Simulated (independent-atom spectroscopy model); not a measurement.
Model calculation of the refractive index n = 1 − δ + i β from Henke atomic scattering factors, independent atoms; the tables cover 30 eV to 30 keV.

The intended calculation: ZrHCl, density 4.341 g/cm³, photon energy 6403.8 eV.

Q: The run returned δ = 2.013e-06 and β = 1.528e-07. What was wrong with the input?

A: The density was typed ten times too small, and δ and β scale with it. The sound input gives δ = 2.013e-05 and β = 1.528e-06. The typed input was:

```yaml
formula: ZrHCl
density: 0.4341   # g/cm3
photon_energy: 6403.8   # eV
```
